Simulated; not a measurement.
Input file for the unnamed code:

Unnamed-code input:
```yaml
crystal:
  lattice:
    - [0.0, 3.2840583386, 3.2840583386]
    - [3.2840583386, 0.0, 3.2840583386]
    - [3.2840583386, 3.2840583386, 0.0]
  atoms:
    - { symbol: Sn, position: [0.5, 0.5, 0.5] }
    - { symbol: Sn, position: [0.75, 0.75, 0.75] }
kpoints:
  mp_grid: { grid: [11, 11, 11] }
  band_path:
    path:
      - [[0.0, 0.0, 0.0], [0.5, 0.0, 0.5], [0.625, 0.25, 0.625]]  # Γ-X-U
      - [[0.375, 0.375, 0.75], [0.0, 0.0, 0.0], [0.5, 0.5, 0.5], [0.5, 0.25, 0.75], [0.5, 0.0, 0.5]]  # K-Γ-L-W-X
    npoints: 18
hamiltonian:
  xc: r2scan
  pseudopotentials: { paw: { folder: ./paw }, kind: paw }
scf:
  n_extra_bands: 8
  convergence: { dr2_threshold: 0.0000000001 }
  occupations: { method: gaussian, width: 0.1 }
checkpoint: { write: metal.run }
output:
  forces: true
  stress: true
  eigenvalues: true
  cutoff_correction: 700 eV
  dos:
    e_range: [-15.0, 12.0]
    de: 0.05
    nscf_kmesh: { grid: [16, 16, 16] }
    projected: { site_lists: { cell: [Sn] } }
```

Output (shortened):

```
Pseudopotentials: kind: paw
Pseudopotential: Sn, paw, valence charge 14
Functional definition: r2SCAN
Crystal: 2 atoms, lattice volume = 70.837 Å³
Basis set: ecut = 500 eV, 1807 PW (Γ), exchange–correlation on 144×144×144 points (64 copies of the dense FFT grid, shifted against one another)
Bands: 22, of which v1, the nominal top of the filled ones, is band 14 counted from 1 (13 counted from 0)
Symmetry: 48 space group operations
Space group: Fd-3m (ITA 227), of the structure as read, at distance tolerance 4.1e-5 Å
k-points: 56 of 1331
PAW frozen core: Sn, regenerated for the run's functional
Initial density: superposition of atomic densities (chi_scale 0.1, normalization cell)
Initial wavefunctions: pseudopotential atomic-orbital guess
Eigensolver: davidson
Functional: x = r2scan, c = r2scan; τ floored in thin density (d = 2e-4 eV/Å³)
iter 1 solved again at ethr=1.12e-3 eV; its pass at ethr=3.10e-3 eV (dr2=3.14e-1 eV) is discarded
SCF iter   1: F=—  HF=-12077.336556 eV  |F-HF|=—  |Δ(HF+E_count)|=         —  Δρ=2.13e-2  dr2=3.18e-1  dr2_τ=3.94e-3  ethr=1.12e-3  ⟨swp⟩=1.4  Hψ=8817  notcnv=0
all-band conjugate gradients solve this SCF's bands
preconditioner: auto → none
SCF iter   2: F=—  HF=-12077.391458 eV  |F-HF|=—  |Δ(HF+E_count)|=   5.49e-2  Δρ=1.10e-2  dr2=7.24e-2  dr2_τ=7.84e-4  ethr=1.12e-3  ⟨swp⟩=2.0  Hψ=1677  notcnv=0
SCF iter   3: F=—  HF=-12077.408802 eV  |F-HF|=—  |Δ(HF+E_count)|=   1.73e-2  Δρ=7.78e-4  dr2=1.49e-4  dr2_τ=1.31e-5  ethr=2.59e-4  ⟨swp⟩=3.0  Hψ=2419  notcnv=0
SCF iter   4: F=—  HF=-12077.408980 eV  |F-HF|=—  |Δ(HF+E_count)|=   1.78e-4  Δρ=1.20e-4  dr2=4.34e-6  dr2_τ=6.56e-8  ethr=5.31e-7  ⟨swp⟩=2.2  Hψ=1713  notcnv=0
SCF iter   5: F=—  HF=-12077.408982 eV  |F-HF|=—  |Δ(HF+E_count)|=   1.83e-6  Δρ=3.16e-5  dr2=6.86e-7  dr2_τ=8.92e-9  ethr=1.55e-8  ⟨swp⟩=2.0  Hψ=2018  notcnv=0
SCF iter   6: F=—  HF=-12077.408983 eV  |F-HF|=—  |Δ(HF+E_count)|=   9.01e-7  Δρ=3.16e-6  dr2=3.95e-9  dr2_τ=8.75e-11  ethr=2.45e-9  ⟨swp⟩=2.0  Hψ=2017  notcnv=0
SCF iter   7: F=—  HF=-12077.408983 eV  |F-HF|=—  |Δ(HF+E_count)|=   5.08e-9  Δρ=5.61e-7  dr2=1.83e-10  dr2_τ=4.52e-12  ethr=1.41e-11  ⟨swp⟩=2.9  Hψ=2017  notcnv=0
SCF iter   8: F=-12077.408983 eV  HF=-12077.408983 eV  |F-HF|=5.46e-12  |Δ(HF+E_count)|=  6.00e-11  Δρ=3.07e-8  dr2=9.25e-13  dr2_τ=1.04e-14  ethr=1.00e-12  ⟨swp⟩=6.0  Hψ=5131  notcnv=0
SCF 1 converged in 8 iterations: F = -12077.408983 eV  dr2 = 9.25e-13
NSCF: frozen V_eff on 110 k-points
NSCF: frozen V_eff on 145 k-points
SCF converged after 8 iterations
Free energy (F): -12077.408983 eV
Harris-Foulkes:  -12077.408983 eV  (|F-HF|=5.46e-12)
Internal energy: -12077.408583 eV  (E = F + TS)
E sigma→0 (E₀):  -12077.408783 eV
Entropy (-TS):   -0.000399 eV (-0.200 meV/atom)
Estimated correction to a cutoff of 700 eV: -0.000619 eV
Fermi energy:    7.358795 eV
--- Per-component energies (eV) ---
  E_band       = -276.088463
  E_kinetic    = 334.083486
  E_local      = -2662.591971  (includes V_loc(G=0)·N_el)
  E_nonlocal   = 289.082205
  E_hartree    = 1295.161780
  E_xc         = -229.224966
  E_vxc        = -168.557980  (∫ρ·V_xc dr)
  E_paw        = -8790.673995  (= ΣΔE_a)
  E_vpaw       = -669.507205  (= ΣTr[D̂ρ^β])
  E_aug_tail   = 0.000194  (compensation charges beyond the density's cutoff)
  E_vtau       = 11.079195  (kinetic-family band-sum trace: ∫τ·v_τ [+ j·A + Jᵃ·Aᵃ] dr)
  E_ewald      = -2314.715959
  E_core_change = 1.470642  (= ΣΔE_core)
  E_smearing   = -0.000399  (= −TS)
  E_closure    = 0.000000  (closes the sum)
  Σ components = -12077.408983   (vs F -12077.408983, Δ=0.00e0)
  [band-id]    e_kinetic+e_local+e_nonlocal+2·e_hartree+e_vxc+e_vpaw+e_augmentation_tail+e_vtau = -276.088515   (vs E_band -276.088463, Δ=-5.17e-5)
--- Forces (eV/Å), atoms counted from 1 ---
  atom   1  Sn     0.00000000     0.00000000     0.00000000
  atom   2  Sn     0.00000000     0.00000000     0.00000000
  max |Σ_I F_I| component: 1.11e-16 eV/Å
--- Stress (GPa, compression-positive) ---
        0.000011       0.000000       0.000000
        0.000000       0.000011       0.000000
        0.000000       0.000000       0.000011
  P = ⅓ Tr σ = 0.0000 GPa (0.000 kbar)
  The stress holds the Pulay correction. Without it, at fixed plane waves, as pw.x and ABINIT print it: P = -0.0037 GPa
  The stress includes an estimate of the error left by incomplete SCF convergence (largest component 0.0000 GPa).
--- Band table (eV; the first three rows and the last of 56) ---
  k-point 0: bands = ["-15.0116", "-15.0116", "-15.0116", "-14.9527", "-14.9527", "-14.6559", "-14.6559", "-14.6559", "-14.6440", "-14.6440", "-3.5207", "6.7436", "7.3690", "7.3690", "7.3690", "9.5822", "9.5822", "9.5822", "12.7246", "15.5384", "15.5384", "16.1177"]
  k-point 1: bands = ["-15.0179", "-15.0179", "-15.0097", "-14.9441", "-14.9441", "-14.6691", "-14.6691", "-14.6583", "-14.6322", "-14.6322", "-3.4391", "5.6534", "7.2049", "7.2049", "7.9219", "9.7952", "9.7952", "9.9536", "13.1356", "14.9440", "14.9440", "15.7785"]
  k-point 2: bands = ["-15.0291", "-15.0291", "-15.0044", "-14.9268", "-14.9268", "-14.6857", "-14.6857", "-14.6648", "-14.6191", "-14.6191", "-3.1987", "4.2313", "6.8663", "6.8663", "7.9410", "10.2285", "10.2285", "11.0289", "13.9111", "14.5078", "14.5078", "15.5670"]
  k-point 55: bands = ["-15.0811", "-15.0736", "-14.8964", "-14.8538", "-14.8183", "-14.7918", "-14.7814", "-14.7449", "-14.5694", "-14.5620", "-0.6233", "-0.0004", "4.0562", "4.5505", "10.1698", "11.2338", "11.8175", "11.8708", "15.8210", "16.7917", "17.8152", "18.5680"]
  band table: 22 of 22 bands, residual norms ≤ 1.0e-3 eV
```

Cost: about 30 core-seconds (a rough figure) on shared cores.

This is a known low-temperature phase of the composition, computed here at zero pressure and temperature. Symmetry was held in the r²SCAN relaxation; its stability against distortions is not shown here. Scalar-relativistic: spin–orbit coupling is off unless named, which matters more the heavier the elements.

Potentials: the earlier of the program's two PAW sets. The files were generated under PBE; for other functionals the program regenerates the frozen cores, and for LDA and PBEsol the local potential too.

The unnamed code is a plane-wave DFT program.
